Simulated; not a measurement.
A starting guess for ScMo₃C:

```
CELL_PARAMETERS angstrom
      4.14230     0.00000     0.00000
      0.00000     4.14230     0.00000
      0.00000     0.00000     4.14230
ATOMIC_POSITIONS crystal
  Sc 0.00000 0.00000 0.00000
  Mo 0.00000 0.50000 0.50000
  Mo 0.50000 0.00000 0.50000
  Mo 0.50000 0.50000 0.00000
  C  0.50000 0.50000 0.50000
```

Task: What pressure does DFT-PBEsol with PAW potentials find here?

Result: 7.9 GPa.

Task: Cell and atoms are relaxed under the start's symmetry. What changes?

Result: The volume grows by 3.3 % and the energy changes by -11 meV/atom; space group Pm-3m. Structure at the end of this first relaxation, on a coarse k-mesh:
```
CELL_PARAMETERS angstrom
      4.18722     0.00000     0.00000
      0.00000     4.18722     0.00000
      0.00000     0.00000     4.18722
ATOMIC_POSITIONS crystal
  Sc 0.00000 0.00000 0.00000
  Mo 0.00000 0.50000 0.50000
  Mo 0.50000 0.00000 0.50000
  Mo 0.50000 0.50000 0.00000
  C  0.50000 0.50000 0.50000
```

The start of the workflow was typed in or built on a structure type; neither database checked (COD, Materials Project) lists it. Whether it is the stable phase at ambient conditions was not checked. The cell was relaxed with PBEsol under the symmetry of its start; its stability against distortions is not shown here. The run is not spin-polarised.

Potentials: the later of the program's two PAW sets.
